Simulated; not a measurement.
Crystals of one structure type (wurtzite) and one family of elements, relaxed and computed with plane-wave PAW r²SCAN.

```
crystal  V (Å³/atom)  B₀ by P(V) fit (GPa)
-------  -----------  --------------------
BN              5.89                   390
AlN            10.40                   210
GaN            11.37                   196
BP             11.67                     ?
InP            25.77                  67.9
```

Fit a straight line to ln B₀ against ln V and predict the withheld value.

Least squares on the 4 shown rows: ln B₀ = -1.19 × ln V + (8.116), with a scatter of 3.9 %. For BP this gives 180. The run itself gave 169, a miss of 6.5 % of that.

Not the usual ambient phase: BN, wurtzite; BP, wurtzite; InP, wurtzite. All cells were relaxed under the symmetry of their starts (and spin orders); stability against distortions was not tested throughout. Spin–orbit coupling is left out wherever it is not named.

Potentials: the earlier of the program's two PAW sets. The files were generated under PBE; for other functionals the program regenerates the frozen cores, and for LDA and PBEsol the local potential too.
